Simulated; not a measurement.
Relaxation of a relaxed PbO2 cell, doubled along one cell vector, shaken by Gaussian noise of σ = 0.08 Å a coordinate; 6 atoms in the cell, which starts as P1 (No. 1), aP6; a = 3.5949 Å, b = 4.5031 Å, c = 6.7914 Å, α = 76.08°, β = 74.65°, γ = 66.47°. Level of theory: PBE (plane waves to 420 eV, PAW, scalar-relativistic). Γ-centred k-mesh 7×4×9 on the run's cell (coarser than for final values), Fermi–Dirac smearing 0.05 eV. This is the first round of the run.

The optimiser's lines from the output (shortened; P is positive under compression):

```
relax step   1: F+E_penalty+E_count = -26074.86500156 eV  Δ(F+E_penalty+E_count) = +0.000e0 eV  max|allowed force component| = 2.199e0 eV/Å  Δτ_max = 0.0000 Å  P = +1.291 GPa  Ω = 96.070 Å³  (10 SCF iters, dr2 threshold 1.00e-7 eV, accepted)
relax step   2: F+E_penalty+E_count = -26075.20044255 eV  Δ(F+E_penalty+E_count) = -3.354e-1 eV  max|allowed force component| = 1.252e0 eV/Å  Δτ_max = 0.1947 Å  P = -0.417 GPa  Ω = 97.168 Å³  (9 SCF iters, dr2 threshold 6.00e-7 eV, accepted)
relax step   3: F+E_penalty+E_count = -26075.37404449 eV  Δ(F+E_penalty+E_count) = -1.736e-1 eV  max|allowed force component| = 4.151e-1 eV/Å  Δτ_max = 0.2000 Å  P = -0.360 GPa  Ω = 98.702 Å³  (9 SCF iters, dr2 threshold 6.00e-7 eV, accepted)
relax step   4: F+E_penalty+E_count = -26075.53755533 eV  Δ(F+E_penalty+E_count) = -1.635e-1 eV  max|allowed force component| = 5.923e-1 eV/Å  Δτ_max = 0.1876 Å  P = +0.639 GPa  Ω = 96.867 Å³  (9 SCF iters, dr2 threshold 6.00e-7 eV, accepted)
relax step   5: F+E_penalty+E_count = -26075.65361734 eV  Δ(F+E_penalty+E_count) = -1.161e-1 eV  max|allowed force component| = 3.368e-1 eV/Å  Δτ_max = 0.0844 Å  P = +1.349 GPa  Ω = 94.869 Å³  (8 SCF iters, dr2 threshold 6.00e-7 eV, accepted)
relax step   6: F+E_penalty+E_count = -26075.80036779 eV  Δ(F+E_penalty+E_count) = -1.468e-1 eV  max|allowed force component| = 2.412e-1 eV/Å  Δτ_max = 0.2000 Å  P = -0.215 GPa  Ω = 95.639 Å³  (9 SCF iters, dr2 threshold 6.00e-7 eV, accepted)
relax step   7: F+E_penalty+E_count = -26075.68808320 eV  Δ(F+E_penalty+E_count) = +1.123e-1 eV  max|allowed force component| = 4.746e-1 eV/Å  Δτ_max = 0.1993 Å  P = +0.765 GPa  Ω = 96.186 Å³  (9 SCF iters, dr2 threshold 6.00e-7 eV, rejected (line search))
relax step   8: F+E_penalty+E_count = -26075.80911012 eV  Δ(F+E_penalty+E_count) = -8.742e-3 eV  max|allowed force component| = 2.958e-1 eV/Å  Δτ_max = 0.0674 Å  P = +0.202 GPa  Ω = 96.145 Å³  (14 SCF iters, accepted)
relax step   9: F+E_penalty+E_count = -26075.81908821 eV  Δ(F+E_penalty+E_count) = -9.978e-3 eV  max|allowed force component| = 6.738e-2 eV/Å  Δτ_max = 0.0263 Å  P = +0.257 GPa  Ω = 95.590 Å³  (8 SCF iters, dr2 threshold 6.00e-7 eV, accepted)
relax step  10: F+E_penalty+E_count = -26075.81839129 eV  Δ(F+E_penalty+E_count) = +6.969e-4 eV  max|allowed force component| = 4.351e-2 eV/Å  Δτ_max = 0.0204 Å  P = -0.282 GPa  Ω = 96.043 Å³  (6 SCF iters, dr2 threshold 5.88e-7 eV, accepted)
relax step  11: F+E_penalty+E_count = -26075.82025539 eV  Δ(F+E_penalty+E_count) = -1.864e-3 eV  max|allowed force component| = 4.423e-3 eV/Å  Δτ_max = 0.0071 Å  P = +0.002 GPa  Ω = 95.800 Å³  (6 SCF iters, dr2 threshold 5.87e-7 eV, accepted)
relax step  12: F+E_penalty+E_count = -26075.82025762 eV  Δ(F+E_penalty+E_count) = -2.229e-6 eV  max|allowed force component| = 7.385e-4 eV/Å  Δτ_max = 0.0007 Å  P = +0.002 GPa  Ω = 95.802 Å³  (7 SCF iters, dr2 threshold 1.29e-9 eV, accepted)
relax step  13: F+E_penalty+E_count = -26075.91496275 eV  Δ(F+E_penalty+E_count) = -9.471e-2 eV  max|allowed force component| = 1.106e-2 eV/Å  Δτ_max = 0.0000 Å  P = +1.221 GPa  Ω = 95.802 Å³  stress off target by 1.99e0 GPa  SCF on the basis re-selected at this cell (its energy is not comparable with the rows above)  (9 SCF iters)
relax step  14: F+E_penalty+E_count = -26075.93453315 eV  Δ(F+E_penalty+E_count) = -1.957e-2 eV  max|allowed force component| = 2.707e-2 eV/Å  Δτ_max = 0.0381 Å  P = +0.019 GPa  Ω = 97.409 Å³  (7 SCF iters, dr2 threshold 6.00e-7 eV, accepted)
relax step  15: F+E_penalty+E_count = -26075.93510630 eV  Δ(F+E_penalty+E_count) = -5.731e-4 eV  max|allowed force component| = 2.900e-2 eV/Å  Δτ_max = 0.0213 Å  P = +0.162 GPa  Ω = 97.402 Å³  (7 SCF iters, dr2 threshold 2.90e-7 eV, accepted)
relax step  16: F+E_penalty+E_count = -26075.93504542 eV  Δ(F+E_penalty+E_count) = +6.089e-5 eV  max|allowed force component| = 6.606e-3 eV/Å  Δτ_max = 0.0077 Å  P = -0.046 GPa  Ω = 97.552 Å³  (6 SCF iters, dr2 threshold 1.57e-7 eV, accepted)
relax step  17: F+E_penalty+E_count = -26075.93514884 eV  Δ(F+E_penalty+E_count) = -1.034e-4 eV  max|allowed force component| = 3.784e-3 eV/Å  Δτ_max = 0.0020 Å  P = -0.006 GPa  Ω = 97.542 Å³  (5 SCF iters, dr2 threshold 2.95e-8 eV, accepted)
relax step  18: F+E_penalty+E_count = -26075.94718202 eV  Δ(F+E_penalty+E_count) = -1.203e-2 eV  max|allowed force component| = 5.943e-3 eV/Å  Δτ_max = 0.0000 Å  P = +0.176 GPa  Ω = 97.542 Å³  stress off target by 3.54e-1 GPa  SCF on the basis re-selected at this cell (its energy is not comparable with the rows above)  (8 SCF iters)
relax step  19: F+E_penalty+E_count = -26075.94690542 eV  Δ(F+E_penalty+E_count) = +2.766e-4 eV  max|allowed force component| = 5.749e-3 eV/Å  Δτ_max = 0.0125 Å  P = +0.036 GPa  Ω = 97.946 Å³  (7 SCF iters, dr2 threshold 3.13e-7 eV, accepted)
relax step  20: F+E_penalty+E_count = -26075.94667504 eV  Δ(F+E_penalty+E_count) = +2.304e-4 eV  max|allowed force component| = 5.609e-3 eV/Å  Δτ_max = 0.0023 Å  P = -0.018 GPa  Ω = 98.018 Å³  (6 SCF iters, dr2 threshold 1.02e-8 eV, accepted)
relax step  21: F+E_penalty+E_count = -26075.94670339 eV  Δ(F+E_penalty+E_count) = -2.834e-5 eV  max|allowed force component| = 2.525e-4 eV/Å  Δτ_max = 0.0005 Å  P = -0.001 GPa  Ω = 98.008 Å³  (6 SCF iters, dr2 threshold 2.11e-9 eV, accepted)
relax step  22: F+E_penalty+E_count = -26075.94862003 eV  Δ(F+E_penalty+E_count) = -1.917e-3 eV  max|allowed force component| = 7.607e-4 eV/Å  Δτ_max = 0.0000 Å  P = +0.008 GPa  Ω = 98.008 Å³  stress off target by 5.20e-2 GPa  SCF on the basis re-selected at this cell (its energy is not comparable with the rows above)  (6 SCF iters)
relax step  23: F+E_penalty+E_count = -26075.94851400 eV  Δ(F+E_penalty+E_count) = +1.060e-4 eV  max|allowed force component| = 6.090e-4 eV/Å  Δτ_max = 0.0020 Å  P = +0.002 GPa  Ω = 98.049 Å³  (7 SCF iters, dr2 threshold 6.76e-9 eV, accepted)
relax step  24: F+E_penalty+E_count = -26075.94869732 eV  Δ(F+E_penalty+E_count) = -1.833e-4 eV  max|allowed force component| = 5.132e-4 eV/Å  Δτ_max = 0.0000 Å  P = +0.002 GPa  Ω = 98.049 Å³  stress off target by 1.51e-2 GPa  SCF on the basis re-selected at this cell (its energy is not comparable with the rows above)  (6 SCF iters)
```

From the first to the last row the energy changes by -0.18 eV/atom and the volume by +2.1 %. The last row is marked as not comparable with the walk above it, whose basis was carried along; it does compare with step 1, since both stand on a basis selected at the nominal cutoff for their own cell.

Energy and pressure jump between steps 12 and 13 at one geometry, where the plane-wave basis was selected anew. While the cell walks, the set of plane waves is carried along, so its effective cutoff drifts with the strain; re-selecting it at 420 eV moved the energy by -0.016 eV/atom and the pressure by 1.2 GPa. Only step 1 and rows on a re-selected basis compare with each other.

Step 7 was rejected by the optimiser.

Later rounds, restarted from the end of this one on a renewed k-mesh, logged 2 more steps and released under 1 meV/atom more. The final structure after all rounds: C2/c (No. 15), mS12; a = 7.411 Å, b = 4.094 Å, c = 7.063 Å, α = 90.00°, β = 113.80°, γ = 90.00°. Between re-selections the logged energies stand on a plane-wave basis carried along with the cell. The relaxed cell holds bonded O–O pairs (1.49 Å). No spin polarisation in the result.

The relaxed structure here is a generated cell of PbO2: the first start was made by placing the elements on the sites of a structure type, and the end was not matched to a known phase here, so it may be hypothetical. Known forms of PbO2 include space group No. 136.
